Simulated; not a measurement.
PbI2:
```cif
data_I2Pb
_chemical_formula_sum 'Pb1 I2'
_space_group_name_H-M_alt 'P-3m1'
_space_group_IT_number 164
_space_group_name_Hall '-P 3 2"'
_cell_length_a 4.46951
_cell_length_b 4.46951
_cell_length_c 6.78453
_cell_angle_alpha 90.000
_cell_angle_beta 90.000
_cell_angle_gamma 120.000
loop_
_atom_site_label
_atom_site_type_symbol
_atom_site_symmetry_multiplicity
_atom_site_Wyckoff_symbol
_atom_site_fract_x
_atom_site_fract_y
_atom_site_fract_z
_atom_site_occupancy
Pb1 Pb 1 a 0.00000 0.00000 0.00000 1
I1 I 2 d 0.33333 0.66667 0.27454 1
```

Relaxed at zero pressure with LDA (plane waves, PAW).

### Question
The volume is raised by 3 % and shape and atoms relax at that volume. What pressure results, and how do the axes share the change?

### Answer
-0.4 GPa; a 0.8 %, b 0.8 %, c 1.4 %; the energy rises by 2 meV/atom.

### Question
The gap sampled on the k-mesh is 1.90 eV before. And after?

### Answer
1.97 eV.

### Question
Give the new structure.

### Answer

Space group P-3m1 (No. 164); a = b = 4.504 Å, c = 6.880 Å, α = β = 90.00°, γ = 120.00°

| atom | site | symmetry | x | y | z |
|---|---|---|---|---|---|
| Pb | 1a | -3m. | 0.0000 | 0.0000 | 0.0000 |
| I | 2d | 3m. | 0.3333 | 0.6667 | 0.2693 |

The phase is kept; no other phase was compared at this pressure.

The cell was relaxed with LDA under the symmetry of its start; of distortions, only those at the zone centre were tested. A crystal of weakly bound layers computed without a dispersion correction: the cell and the soft elastic constants depend strongly on that. Spin–orbit coupling is left out wherever it is not named.

Potentials: the later of the program's two PAW sets.
